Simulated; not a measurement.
Input, command and steps of a relaxation.

```yaml
crystal:
  lattice:
    - [3.7944227915, 0.0, 0.0]
    - [0.0, 3.7944227915, 0.0]
    - [0.0, 0.0, 5.7895363784]
  atoms:
    - { symbol: Mn, position: [0.0, 0.5, 0.7], spin: 1.49 }
    - { symbol: Mn, position: [0.5, 0.0, 0.3], spin: 1.49 }
    - { symbol: W, position: [0.0, 0.0, 0.0] }
    - { symbol: W, position: [0.5, 0.5, 0.0] }
    - { symbol: W, position: [0.0, 0.5, 0.27] }
    - { symbol: W, position: [0.5, 0.0, 0.73] }
basis:
  ecutwfc: 420
kpoints:
  mp_grid: { grid: [4, 4, 4] }
hamiltonian:
  xc: pbe
scf:
  occupations: { method: gaussian, width: 0.1 }
  lower_state_search: "off"
output:
  forces: true
  stress: true
  eigenvalues: true
  populations: true
magnetization:
  spin_polarized: true
relax:
  adjacent_minimum: "off"
  f_tol: 0.04
  max_steps: 70
  cell: { stress_tol: 0.4 }
```

```bash
dft run input.yaml --threads 1 --pin off --max-ram 2560MiB --backend cpu --events-out ev --progress --plain --runs-dir out
```

Theory: DFT PBE, scalar-relativistic, plane waves, PAW.

Of 13 frames 9 are shown, positions in Å and forces in eV/Å; the SCF threshold varies from step to step. Steps run on the plane waves of an earlier cell, with a Pulay correction in the pressure. The basis is chosen afresh for the last frame, the zero of the energies, and at times for earlier ones too; energy and pressure step there, also at an unchanged geometry. Here that happened at step 11 (-3 meV/atom, 0.3 GPa); the frames before carry an error of that size.

```xyz
6
Lattice="3.7944 0.0000 0.0000 0.0000 3.7944 0.0000 0.0000 0.0000 5.7895" Properties=species:S:1:pos:R:3:forces:R:3 pbc="T T T" step=1 free_energy_over_end_meV_per_atom=911.58 pressure_GPa=59.05
Mn    0.0000    1.8972    4.0527    0.0000    0.0000   -1.8222
Mn    1.8972    0.0000    1.7369    0.0000    0.0000    1.8222
W     0.0000    0.0000    0.0000    0.0000    0.0000    0.0000
W     1.8972    1.8972    0.0000    0.0000    0.0000    0.0000
W     0.0000    1.8972    1.5632    0.0000    0.0000    6.9036
W     1.8972    0.0000    4.2264    0.0000    0.0000   -6.9036
6
Lattice="3.9793 0.0000 0.0000 0.0000 3.9793 0.0000 0.0000 0.0000 6.0025" Properties=species:S:1:pos:R:3:forces:R:3 pbc="T T T" step=2 free_energy_over_end_meV_per_atom=347.58 pressure_GPa=4.59
Mn    0.0000    1.9896    4.1929    0.0000    0.0000   -0.1469
Mn    1.9896    0.0000    1.8096    0.0000    0.0000    0.1469
W     0.0000    0.0000    0.0000    0.0000    0.0000    0.0000
W     1.9896    1.9896    0.0000    0.0000    0.0000    0.0000
W     0.0000    1.9896    1.7749    0.0000    0.0000    2.1185
W     1.9896    0.0000    4.2275    0.0000    0.0000   -2.1185
6
Lattice="3.9596 0.0000 0.0000 0.0000 3.9596 0.0000 0.0000 0.0000 6.0671" Properties=species:S:1:pos:R:3:forces:R:3 pbc="T T T" step=4 free_energy_over_end_meV_per_atom=165.07 pressure_GPa=-7.97
Mn    0.0000    1.9798    4.3483    0.0000    0.0000    0.2354
Mn    1.9798    0.0000    1.7188    0.0000    0.0000   -0.2354
W     0.0000    0.0000    0.0000    0.0000    0.0000    0.0000
W     1.9798    1.9798    0.0000    0.0000    0.0000    0.0000
W     0.0000    1.9798    2.0860    0.0000    0.0000    1.2079
W     1.9798    0.0000    3.9812    0.0000    0.0000   -1.2079
6
Lattice="3.8730 0.0000 0.0000 0.0000 3.8730 0.0000 0.0000 0.0000 6.1579" Properties=species:S:1:pos:R:3:forces:R:3 pbc="T T T" step=5 free_energy_over_end_meV_per_atom=109.53 pressure_GPa=-0.58
Mn    0.0000    1.9365    4.4836    0.0000    0.0000    1.1027
Mn    1.9365    0.0000    1.6743    0.0000    0.0000   -1.1027
W     0.0000    0.0000    0.0000    0.0000    0.0000    0.0000
W     1.9365    1.9365    0.0000    0.0000    0.0000    0.0000
W     0.0000    1.9365    2.3250    0.0000    0.0000   -2.0301
W     1.9365    0.0000    3.8328    0.0000    0.0000    2.0301
6
Lattice="3.6874 0.0000 0.0000 0.0000 3.6874 0.0000 0.0000 0.0000 6.3174" Properties=species:S:1:pos:R:3:forces:R:3 pbc="T T T" step=6 free_energy_over_end_meV_per_atom=50.69 pressure_GPa=14.72
Mn    0.0000    1.8437    4.5480    0.0000    0.0000    0.1400
Mn    1.8437    0.0000    1.7694    0.0000    0.0000   -0.1400
W     0.0000    0.0000    0.0000    0.0000    0.0000    0.0000
W     1.8437    1.8437    0.0000    0.0000    0.0000    0.0000
W     0.0000    1.8437    2.3094    0.0000    0.0000   -0.4062
W     1.8437    0.0000    4.0080    0.0000    0.0000    0.4062
6
Lattice="3.7018 0.0000 0.0000 0.0000 3.7018 0.0000 0.0000 0.0000 6.6092" Properties=species:S:1:pos:R:3:forces:R:3 pbc="T T T" step=8 free_energy_over_end_meV_per_atom=6.41 pressure_GPa=-1.83
Mn    0.0000    1.8509    4.7646    0.0000    0.0000   -0.2740
Mn    1.8509    0.0000    1.8446    0.0000    0.0000    0.2740
W     0.0000    0.0000    0.0000    0.0000    0.0000    0.0000
W     1.8509    1.8509    0.0000    0.0000    0.0000    0.0000
W     0.0000    1.8509    2.4186    0.0000    0.0000   -0.1176
W     1.8509    0.0000    4.1906    0.0000    0.0000    0.1176
6
Lattice="3.6734 0.0000 0.0000 0.0000 3.6734 0.0000 0.0000 0.0000 6.6434" Properties=species:S:1:pos:R:3:forces:R:3 pbc="T T T" step=9 free_energy_over_end_meV_per_atom=3.26 pressure_GPa=0.33
Mn    0.0000    1.8367    4.7612    0.0000    0.0000   -0.0513
Mn    1.8367    0.0000    1.8823    0.0000    0.0000    0.0513
W     0.0000    0.0000    0.0000    0.0000    0.0000    0.0000
W     1.8367    1.8367    0.0000    0.0000    0.0000    0.0000
W     0.0000    1.8367    2.4164    0.0000    0.0000    0.0039
W     1.8367    0.0000    4.2271    0.0000    0.0000   -0.0039
6
Lattice="3.6741 0.0000 0.0000 0.0000 3.6741 0.0000 0.0000 0.0000 6.6493" Properties=species:S:1:pos:R:3:forces:R:3 pbc="T T T" step=10 free_energy_over_end_meV_per_atom=3.22 pressure_GPa=-0.07
Mn    0.0000    1.8371    4.7609    0.0000    0.0000    0.0122
Mn    1.8371    0.0000    1.8885    0.0000    0.0000   -0.0122
W     0.0000    0.0000    0.0000    0.0000    0.0000    0.0000
W     1.8371    1.8371    0.0000    0.0000    0.0000    0.0000
W     0.0000    1.8371    2.4173    0.0000    0.0000    0.0091
W     1.8371    0.0000    4.2320    0.0000    0.0000   -0.0091
6
Lattice="3.6679 0.0000 0.0000 0.0000 3.6679 0.0000 0.0000 0.0000 6.6748" Properties=species:S:1:pos:R:3:forces:R:3 pbc="T T T" step=13 free_energy_over_end_meV_per_atom=0.00 pressure_GPa=0.03
Mn    0.0000    1.8339    4.7776    0.0000    0.0000   -0.0027
Mn    1.8339    0.0000    1.8972    0.0000    0.0000    0.0027
W     0.0000    0.0000    0.0000    0.0000    0.0000    0.0000
W     1.8339    1.8339    0.0000    0.0000    0.0000    0.0000
W     0.0000    1.8339    2.4275    0.0000    0.0000   -0.0044
W     1.8339    0.0000    4.2474    0.0000    0.0000    0.0044
```

The start puts this composition into another compound's structure type, which needn't suit it. At the end the space group is P4/nmm (tolerance 0.05 Å).

Time: 3.8 min on 1 thread of Arm Neoverse V1 (shared host), peak memory 0.46 GiB.

The k mesh is coarse. Spin-orbit coupling is left out, which matters for the bands of heavy elements. Only parallel moments were tried here.